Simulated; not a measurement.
Mo2CO2:
```yaml
crystal:
  lattice:
    - [2.87697, 0.00000, 0.00000]
    - [-1.43849, 2.49153, 0.00000]
    - [0.00000, 0.00000, 37.00000]
  atoms:
    - { symbol: O, position: [0.00000, 0.00000, 0.43002] }
    - { symbol: Mo, position: [0.66667, 0.33333, 0.46289] }
    - { symbol: C, position: [0.00000, 0.00000, 0.50000] }
    - { symbol: Mo, position: [0.33333, 0.66667, 0.53711] }
    - { symbol: O, position: [0.00000, 0.00000, 0.56998] }
```
The layer is periodic in x and y and isolated along z.

Relaxed with PBE.

Task: All from the unnamed program at the PBE level (PAW), unless another level is named. Give the electronic character.

Result: metallic.

Task: Next, the work function?

Result: 7.34 eV.

Task: Predict the gap with spin–orbit coupling.

Result: none.

Space group P-3m1 (M2XT2 MXene (hcp sites)-type). The layer was typed in or built on a layer type; whether it exists free-standing was not checked. The cell was relaxed with PBE under the symmetry of its start; whether a distortion lowers the energy is not shown. No spin polarisation was allowed. No Hubbard U is applied. Scalar-relativistic: spin–orbit coupling is off unless named, which matters more the heavier the elements.

Potentials: the later of the program's two PAW sets.
